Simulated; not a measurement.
Values for one crystal, relaxed and computed with an electronic-structure code at the PBEsol level (PAW); other levels are named.

```yaml
volume_per_atom: 26.02 Å³
electronic_character: metallic (no gap)
Bulk modulus (Birch–Murnaghan fit): 550 kbar
Density of states at the Fermi level: 0.57 states/eV per atom (mean over ±0.08 eV)
Gap with spin–orbit coupling: none (metallic)
dynamical_stability_on_the_path: unstable, down to 26i cm⁻¹
Elastic constants (relaxed ions, GPa): C11 = 48.2, C12 = 61.3, C44 = 24.3
```

Q: Which compound is it?
A. Al, bcc (W type)
B. Mg, bcc (W type)
C. Ti, bcc (W type)
D. Sn, bcc (W type)

A: D, Sn, bcc (W type)

Space group Im-3m (bcc (W type)). The first step of the workflow began from a Materials Project structure, measured or hypothetical; the Crystallography Open Database copy checked does not list it. It is not the phase usual at ambient conditions (space group No. 141). The PBEsol relaxation kept the symmetry of its start. As this level gives no gap, shear constants depend on the k-mesh and smearing (Fermi–Dirac, 0.1 eV here). As this level gives no gap, phonon frequencies hold no LO–TO term and depend on the k-mesh and smearing (Fermi–Dirac, 0.1 eV here). Spin–orbit coupling is left out wherever it is not named.

Potentials: the earlier of the program's two PAW sets. The files were generated under PBE; for other functionals the program regenerates the frozen cores, and for LDA and PBEsol the local potential too.
